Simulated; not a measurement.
BRh (CsCl type), relaxed with PBE (plane waves, PAW): a = b = c = 2.705 Å, α = β = γ = 90.00°.

ΔH_f (eV/atom): 0.01
B₀ by P(V) fit (GPa): 294

Problem. The same phase is relaxed and computed with PBEsol in the same code. What are the cell and these values now?

Solution. a = b = c = 2.681 Å, α = β = γ = 90.00°.

- ΔH_f (eV/atom) = -0.06
- B₀ by P(V) fit (GPa) = 323

Constructed cells (a structure type filled with these elements, in neither database checked): BRh, CsCl type. Unstable at this level: BRh, CsCl type with PBEsol. All cells were relaxed under the symmetry of their starts (and spin orders); stability against distortions was not tested throughout. Rows with no word on spin ran without spin polarisation. Scalar-relativistic: spin–orbit coupling is off unless named, which matters more the heavier the elements.

Potentials: the earlier of the program's two PAW sets. The files were generated under PBE; for other functionals the program regenerates the frozen cores, and for LDA and PBEsol the local potential too.

The program is a plane-wave DFT code.

Formation energies count from the lowest solids of the elements computed at the same level, not from gases.
